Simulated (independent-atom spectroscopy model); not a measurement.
**Angle-resolved photoemission from 0.44 nm IrO₂ on GaAs**

Model calculation of the angle-resolved photoelectron peak ratio of a uniform film on a substrate, with effective attenuation lengths from TPP-2M inelastic mean free paths (nominal band gaps) corrected for elastic scattering by the single-scattering albedo, Dirac-Hartree-Slater cross sections, magic-angle geometry in the dipole approximation. Angles are from the surface normal. Film IrO₂ (10.55 g/cm³) on GaAs (5.32 g/cm³), photon energy 1486.7 eV, peaks Ir 4d5/2 (film) and Ga 2p3/2 (substrate).

Attenuation lengths: 1.39 nm for the film peak in the film, 0.614 nm for the substrate peak in the film and 0.826 nm in the substrate.

The ratio is R = R∞·[1 − exp(−d/(L_f cos θ))]/exp(−d/(L_s cos θ)), with L_f and L_s the first two lengths and R∞ = 1.099 the ratio of the bulk signals, which holds the third.

```csv
emission angle (°),film/substrate ratio
0,0.611
10,0.625
20,0.674
30,0.770
40,0.948
45,1.09
50,1.30
55,1.63
```
